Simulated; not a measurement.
NiPt3:
```yaml
crystal:
  lattice:
    - [3.87721, 0.00000, 0.00000]
    - [0.00000, 3.87721, 0.00000]
    - [0.00000, 0.00000, 3.87721]
  atoms:
    - { symbol: Ni, position: [0.00000, 0.00000, 0.00000] }
    - { symbol: Pt, position: [0.00000, 0.50000, 0.50000] }
    - { symbol: Pt, position: [0.50000, 0.00000, 0.50000] }
    - { symbol: Pt, position: [0.50000, 0.50000, 0.00000] }
```
The run is spin-polarised; directions of the spins, atom by atom: ↑ 0 0 0.

Relaxed with PBE.

Problem. Give the Bader charges and basin volumes of the independent atoms, DFT-PBE with PAW potentials.

Solution. 

| atom | Bader charge (e) | Bader volume (Å³) |
|---|---|---|
| Ni1 | +0.46 | 10.2 |
| Pt2 | -0.15 | 16.0 |

Space group Pm-3m (Cu3Au type). The workflow started from a Materials Project entry (that database holds measured and hypothetical structures alike); the Crystallography Open Database copy checked does not list it. Whether it is the stable phase at ambient conditions was not checked. Symmetry was held in the PBE relaxation; its stability against distortions is not shown here. Spin order of the final state: ferromagnetic, chosen from 4 collinear starts compared on coarse meshes (ties went to the first, and starts can fall back to one state), not a proven ground state. Spin–orbit coupling is left out wherever it is not named.

Potentials: the later of the program's two PAW sets.
